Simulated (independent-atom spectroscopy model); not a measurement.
Simulated ion backscattering from a thin film (Rutherford cross sections with L'Ecuyer screening, mean atomic weights, no energy loss or resonances); ideal resolution, and atoms about as light as the ion give no peak. Conditions: 0.1 MeV ¹H ions, scattering angle 170°.

Question: Which composition gives this spectrum?

```
energy (keV)  relative intensity
        94.1                47.9
        97.5               100.0
```

In this model the signal per atom, relative to the largest, is 0.240 for the peak at 94.1, 1.00 for the peak at 97.5.

A. Gd₃Zn₁₁
B. GdZn₂
C. GdZn₅
D. Gd₆Zn₂₃

Answer: B. Assignments: 94.1 Zn, 97.5 Gd. Intensity over signal per atom gives Zn 47.9/0.240 ≈ 200, Gd 100.0/1.00 ≈ 100, in the ratio 2 : 1.
